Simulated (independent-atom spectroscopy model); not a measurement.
Calculated for a thin film: kinematic factor at the mean atomic weight, Rutherford cross section in the laboratory frame with L'Ecuyer screening, area = atoms × cross section. Energy loss, isotope splitting and nuclear resonances are left out, resolution is ideal, and atoms about as light as the ion give no peak. Conditions: 2 MeV ⁴He ions, scattering angle 170°.

Task: Which composition gives this spectrum?

```csv
energy (keV),relative intensity
1131,3.3
1840,100.0
1868,69.9
```

In this model the signal per atom, relative to the largest, is 0.0237 for the peak at 1131, 0.716 for the peak at 1840, 1.00 for the peak at 1868.

A. ThSi₃Os
B. ThSi₂Os₂
C. Th₂Si₃Os
D. Th₂Si₂Os₃

Result: B. Assignments: 1131 Si, 1840 Os, 1868 Th. Intensity over signal per atom gives Si 3.3/0.0237 ≈ 140, Os 100.0/0.716 ≈ 140, Th 69.9/1.00 ≈ 70, in the ratio 2 : 2 : 1.
